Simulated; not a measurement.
Ti (bcc (W type), Im-3m) at seven volumes, plane-wave PAW LDA, scaled uniformly. One row is withheld.

```json
[
 {"V (Å³/atom)": "14.427", "P (GPa)": "12.97"},
 {"V (Å³/atom)": "14.902", "P (GPa)": "8.11"},
 {"V (Å³/atom)": "15.378", "P (GPa)": "?"},
 {"V (Å³/atom)": "15.853", "P (GPa)": "0.00"},
 {"V (Å³/atom)": "16.329", "P (GPa)": "-3.37"},
 {"V (Å³/atom)": "16.805", "P (GPa)": "-6.34"},
 {"V (Å³/atom)": "17.280", "P (GPa)": "-8.96"}
]
```

Problem. Fit the shown pressures and predict the withheld one.

Solution. Third-order Birch–Murnaghan: P = (3/2)B₀(x^(7/2) − x^(5/2))[1 + (3/4)(B′ − 4)(x − 1)] with x = (V₀/V)^(2/3). Least squares on the six rows gives V₀ = 15.853 Å³/atom, B₀ = 119.1 GPa, B′ = 3.11. At V = 15.378, x = 1.0205 and P = 3.80 GPa. The run itself gave 3.81 GPa.

This is a known high-temperature phase of the composition, computed here at zero temperature. The cell at V = 15.853 Å³/atom was relaxed to zero pressure with LDA under the symmetry of its start. At this level the phase is mechanically unstable. The run is not spin-polarised.

Potentials: the earlier of the program's two PAW sets. The files were generated under PBE; for other functionals the program regenerates the frozen cores, and for LDA and PBEsol the local potential too.
